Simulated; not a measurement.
**Formation energy of ThAs (WC-type structure)**

Computed with an electronic-structure code (plane waves, PAW, 420 eV cutoff): PBEsol, scalar-relativistic, no spin polarisation, 10×10×8 k-mesh, Gaussian smearing of 0.05 eV; PAW files: the program's generated set soft_2.

The start was a prototype's sites filled with these elements. The Crystallography Open Database lists the compound in space group Fm-3m (rock salt), so this is a trial structure.

Symmetry: P-6m2, No. 187, hexagonal system. Conventional cell: a = 3.984 Å, b = 3.984 Å, c = 3.853 Å, α = 90.00°, β = 90.00°, γ = 120.00°. Th (site symmetry -6m2) has 6 As at 3.00 Å as nearest neighbours. As (site symmetry -6m2) is surrounded by 6 Th at 3.00 Å. (Neighbours are counted to 15 % beyond the shortest distance.)

The elements were computed in their standard states with the same datasets, cutoff and functional (metals past bismuth relaxed, though not below 94.5 % of their measured volumes, the rest of the way estimated from pressure and bulk modulus). Total energies depend on the potentials used, so only differences within one code and one set of settings carry meaning.

Energy of the relaxed cell (2 atoms, smearing extrapolated to zero): -17871.399 eV. Elements, in eV/atom: Th -13056.138, As -4813.023.

Problem. What is the formation energy?

Solution. [-17871.399 − (1 × -13056.138 + 1 × -4813.023)] / 2 = -1.12 eV/atom, or -108 kJ per mole of atoms.

The value is for 0 K, without zero-point energy. A negative value shows stability against the elements alone, not against other compounds or structures.

The calculation's cell holds 27 valence electrons, an odd number. Without magnetic order each band takes two, so one stays part-filled and the crystal must be a metal. (Only strong correlation, outside this picture, could make a Mott insulator of it.) A formal count (Th⁴⁺, As³⁻) leaves 1 electron a formula unit beyond the anions' closed shells. It goes into the bands above the anion p states, which fits the metal found.

Scalar-relativistic only: spin–orbit splittings of the heavy atoms' levels are missing. Spin polarisation wasn't tried.

Wall times with 2 atoms in the input, where recorded: PBEsol fixed-volume relaxation (4 runs), 8.2 to 9.2 s each; PBEsol single point, 9.6 s. They ran on 4 threads of Arm Neoverse V1. Launch command: `dft run input.yaml --threads 4 --pin off --max-ram 4096MiB --backend cpu --events-out ev --progress --plain --runs-dir out`. Each time covers all that its run computed. The hosts were shared with other jobs. The program was a development build.
